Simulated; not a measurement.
Crystals of one structure type (wurtzite) and one family of elements, relaxed and computed with DFT-r²SCAN with PAW potentials.

```json
[
 {"crystal": "ZnO", "V (Å³/atom)": "11.81", "highest Γ mode, no LO–TO term (cm⁻¹)": "544"},
 {"crystal": "ZnS", "V (Å³/atom)": "19.59", "highest Γ mode, no LO–TO term (cm⁻¹)": "?"},
 {"crystal": "CdS", "V (Å³/atom)": "25.40", "highest Γ mode, no LO–TO term (cm⁻¹)": "295"},
 {"crystal": "CdSe", "V (Å³/atom)": "28.87", "highest Γ mode, no LO–TO term (cm⁻¹)": "184"}
]
```

Q: Fit a straight line to ln ω against ln V and predict the withheld value.

A: Least squares on the 3 shown rows: ln ω = -1.07 × ln V + (8.967), with a scatter of 14 %. For ZnS this gives 325. The run itself gave 339, within the scatter.

All cells were relaxed under the symmetry of their starts (and spin orders); stability against distortions was not tested throughout. Scalar-relativistic: spin–orbit coupling is off unless named, which matters more the heavier the elements.

Potentials: the later of the program's two PAW sets.
